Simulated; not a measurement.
## BiSb2Se and its competing phases

All numbers below come from DFT PBE, scalar-relativistic, plane waves, PAW. Settings: cutoff 420 eV, Γ-centred meshes spaced at most about 0.3 Å⁻¹, and about 0.25 Å⁻¹ or finer for metals (2π included), Gaussian smearing. No spin polarisation.

Energies over the elements count from the elements' standard structures at the same level, with no fitted energy shifts.

Temperature and zero-point effects are left out. Weakly bound directions are ill-defined at this level, which has no dispersion term (Bi2Se3 R-3m). These runs have no spin–orbit coupling, which can matter for Bi and Sb. In BiSb2Se P4/mmm an odd number of electrons in the primitive cell allows no gap without spin; a larger cell or a magnetic state could open one. The reference form of Se is held partly by dispersion forces, which this level lacks.

The competitors are the elements and 11 reference phases of this chemical system (from databases or known types, among them Bi2Se, Bi2Se3, Bi3Sb, Bi3Se4, Bi4Se3, Bi8Se9, BiSb, BiSe), relaxed at the same level; other known phases may be missing.

The candidate was reached from: AgSbTe2 type (P4/mmm).

```cif
data_structure
_symmetry_space_group_name_H-M 'P 1'
_symmetry_Int_Tables_number 1
_cell_length_a 4.3952
_cell_length_b 4.3952
_cell_length_c 6.2396
_cell_angle_alpha 90.000
_cell_angle_beta 90.000
_cell_angle_gamma 90.000
_cell_volume 120.54
loop_
_atom_site_label
_atom_site_type_symbol
_atom_site_fract_x
_atom_site_fract_y
_atom_site_fract_z
_atom_site_occupancy
Sb1 Sb 0.50000 0.50000 0.50000 1
Sb2 Sb 0.00000 0.00000 0.00000 1
Bi1 Bi 0.50000 0.50000 0.00000 1
Se1 Se 0.00000 0.00000 0.50000 1
```

Question: Is it stable, and against what?

Answer: Not stable. Its formation energy is 0.047 eV/atom. The lowest competing mixture at this composition is this:

| phase | space group | source | share of atoms | ΔE_f (eV/atom) |
| --- | --- | --- | --- | --- |
| Sb | - | element | 0.4167 | -0.0015 |
| BiSb | R3m (No. 160) | Materials Project | 0.1667 | -0.008 |
| Bi2Se3 | R-3m (No. 166) | Materials Project | 0.4167 | -0.392 |

The lowest database cell of Sb (-0.0015) lies slightly below the reference, hence the non-zero entry.

The mixture lies at -0.165 eV/atom, and the candidate lies 0.21 eV/atom above it. The candidate matches no cell in the subsets of the Crystallography Open Database and the Materials Project at hand. A phase this far over the hull is unlikely to be made.
